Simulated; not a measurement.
The relaxed structure here is a generated cell of HgTe: the first start was made by placing the elements on the sites of a structure type, and the end was not matched to a known phase here, so it may be hypothetical. Known forms of HgTe include space group No. 216.

One stationary structure of HgTe. The numbers are results of PBE (plane waves to 420 eV, PAW, scalar-relativistic), not measurements.

```
CELL_PARAMETERS angstrom
      7.20952     0.00000     0.00000
      0.00000     8.44030     0.00000
      0.00000     0.00000     4.39409
ATOMIC_POSITIONS crystal
  Hg 0.00000 0.00000 0.00000
  Hg 0.50000 0.00000 0.50000
  Hg 0.00000 0.50000 0.00000
  Hg 0.50000 0.50000 0.50000
  Te 0.80727 0.18162 0.50000
  Te 0.30727 0.31838 0.00000
  Te 0.69273 0.68162 0.00000
  Te 0.19273 0.81838 0.50000
```

Q: Determine the symmetry and give the standard cell with its independent sites.

A: Space group Pnnm (No. 58); a = 7.210 Å, b = 8.440 Å, c = 4.394 Å, α = 90.00°, β = 90.00°, γ = 90.00°

| atom | site | symmetry | x | y | z |
|---|---|---|---|---|---|
| Hg | 2a | ..2/m | 0.0000 | 0.0000 | 0.0000 |
| Hg | 2c | ..2/m | 0.0000 | 0.5000 | 0.0000 |
| Te | 4g | ..m | 0.3073 | 0.3184 | 0.0000 |

Q: Give the shortest distances between elements (the closest pairs, up to four, under 3.6 Å).

A: Hg–Te 2.69 Å.

| Quantity | Result |
|---|---|
| Volume per atom | 33.42 Å³ |
| Band gap | no gap (metallic) |
| Density of states at the Fermi level | about 0.14 states/eV/atom (0.05 eV Fermi–Dirac broadening, 7×6×11 k-mesh) |

No spin polarisation in the result.

The run could not lose the symmetry of its start, so the end can be a saddle point.

It was reached from a disturbed copy of a P6₃/mmc (No. 194) cell (NiAs type), against which it lies -0.06 eV/atom.
